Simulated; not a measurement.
## Property card for SbO2

SbO$_{2}$:
```yaml
crystal:
  lattice:
    - [6.11540, 2.46214, 0.00000]
    - [-6.11540, 2.46214, 0.00000]
    - [-1.26702, 0.00000, 5.38615]
  atoms:
    - { symbol: Sb, position: [0.71217, 0.71217, 0.75000] }
    - { symbol: Sb, position: [0.28783, 0.28783, 0.25000] }
    - { symbol: Sb, position: [0.50000, 0.00000, 0.00000] }
    - { symbol: Sb, position: [0.00000, 0.50000, 0.50000] }
    - { symbol: O, position: [0.49063, 0.67906, 0.03442] }
    - { symbol: O, position: [0.50937, 0.32094, 0.96558] }
    - { symbol: O, position: [0.67906, 0.49063, 0.46558] }
    - { symbol: O, position: [0.32094, 0.50937, 0.53442] }
    - { symbol: O, position: [0.84483, 0.22199, 0.80830] }
    - { symbol: O, position: [0.15517, 0.77801, 0.19170] }
    - { symbol: O, position: [0.22199, 0.84483, 0.69170] }
    - { symbol: O, position: [0.77801, 0.15517, 0.30830] }
```

Space group C2/c (No. 15); conventional cell a = 12.2308 Å, b = 4.9243 Å, c = 5.5332 Å, α = 90.00°, β = 103.24°, γ = 90.00°.

Method: PBE (plane waves, PAW). The cell and atoms are relaxed at this level. Other levels are named where they apply.

**Cell and energy**

| Quantity | Result |
|---|---|
| Volume per atom | 13.52 Å³ |
| Density | 6.30 g/cm³ |
| Formation energy from the elements (no fitted shifts) | -1.29 eV/atom |

**Electronic structure**

| Item | Value |
|---|---|
| Band gap | 2.02 eV (indirect) |
| Valence-band maximum | off the standard path, at k = (0.021, -0.021, 0.036) in fractions of the reciprocal vectors |
| Conduction-band minimum | off the standard path, at k = (0.328, -0.328, 0.021) in fractions of the reciprocal vectors |
| Smallest direct gap on the standard path | 2.18 eV |

The workflow started from a Materials Project entry (that database holds measured and hypothetical structures alike); the Crystallography Open Database files this formula in space group No. 15, but the cells were not matched. Whether it is the stable phase at ambient conditions was not checked. The cell was relaxed with PBE under the symmetry of its start; whether a distortion lowers the energy is not shown. The references are the lowest solids computed at this level, not always the standard phases (solids in place of the gases). Scalar-relativistic: spin–orbit coupling is off unless named, which matters more the heavier the elements.

Potentials: the earlier of the program's two PAW sets.
